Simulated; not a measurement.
Input:

MgSe:
```cif
data_Mg4Se4
_chemical_formula_sum 'Mg4 Se4'
_space_group_name_H-M_alt 'Fm-3m'
_space_group_IT_number 225
_space_group_name_Hall '-F 4 2 3'
_cell_length_a 5.50833
_cell_length_b 5.50833
_cell_length_c 5.50833
_cell_angle_alpha 90.000
_cell_angle_beta 90.000
_cell_angle_gamma 90.000
loop_
_atom_site_label
_atom_site_type_symbol
_atom_site_symmetry_multiplicity
_atom_site_Wyckoff_symbol
_atom_site_fract_x
_atom_site_fract_y
_atom_site_fract_z
_atom_site_occupancy
Mg1 Mg 4 a 0.00000 0.00000 0.00000 1
Se1 Se 4 b 0.50000 0.50000 0.50000 1
```
(The calculation used a cell of 2 atoms; values per cell refer to that cell.)

This is the PBE-relaxed structure.

Task: All from plane-wave PAW PBE, unless another level is named. Predict the Bader charges.

Result: Mg +1.64, Se -1.64 e.

Symmetry was held in the PBE relaxation.

Potentials: the later of the program's two PAW sets.
